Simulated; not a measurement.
Input:

ZnS:
```xyz
2
Lattice="0.0000 2.5390 2.5390 2.5390 0.0000 2.5390 2.5390 2.5390 0.0000" Properties=species:S:1:pos:R:3 pbc="T T T"
Zn     0.0000     0.0000     0.0000
S      2.5390     2.5390     2.5390
```

This is the HSE06-relaxed structure.

### Question
All from the unnamed program at the HSE06 level (PAW), unless another level is named. Give the band gap.

### Answer
0.72 eV (indirect).

### Question
Predict the smallest direct gap on the standard path.

### Answer
3.41 eV.

### Question
Next, the valence-band maximum?

### Answer
on the K–Γ line, 50 % of the way from K.

Space group Fm-3m (rock salt). This is a known high-pressure phase of the composition, computed here at zero pressure and temperature. The HSE06 relaxation kept the symmetry of its start; its stability against distortions is not shown here. The hybrid was solved on a coarse mesh, the path and, where they were found, the r²SCAN edge points; its band edges are the extreme levels among these.

Potentials: the later of the program's two PAW sets.
